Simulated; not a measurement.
An input:

Input:
```yaml
crystal:
  lattice:
    - [2.82234, 0.0, 0.0]
    - [0.0, 2.82234, 0.0]
    - [0.0, 0.0, 3.91157]
  atoms:
    - { symbol: Ta, position: [0.0, 0.0, 0.0] }
    - { symbol: Al, position: [0.5, 0.5, 0.5] }
kpoints:
  mp_grid: { grid: [12, 12, 9] }
basis: { xc_grid: 2 }
hamiltonian:
  xc: pbe
  pseudopotentials: { paw: { folder: ./paw }, kind: paw }
scf:
  occupations: { method: gaussian, width: 0.1 }
relax:
  f_tol: 0.02
  max_steps: 150
  cell: {}
output: { eigenvalues: true }
```

Question: How many symmetry operations and irreducible k-points will the run report?

Answer: 16 operations, 140 of 1296 k-points.

Question: With a cutoff of 420 eV, how many plane waves at Γ in the starting cell, before it relaxes?

Answer: 625.

It took about 26 core-seconds (a rough figure) on shared server cores.

Space group P4/mmm (L1₀ or tetragonal B2). The start of the workflow was typed in or built on a structure type; neither database checked (COD, Materials Project) lists it. Its standing as an ambient phase is unchecked. The cell was relaxed with PBE under the symmetry of its start; its stability against distortions is not shown here. The run is not spin-polarised. Scalar-relativistic: spin–orbit coupling is off unless named, which matters more the heavier the elements.

Potentials: the earlier of the program's two PAW sets.

The program is a plane-wave DFT code.
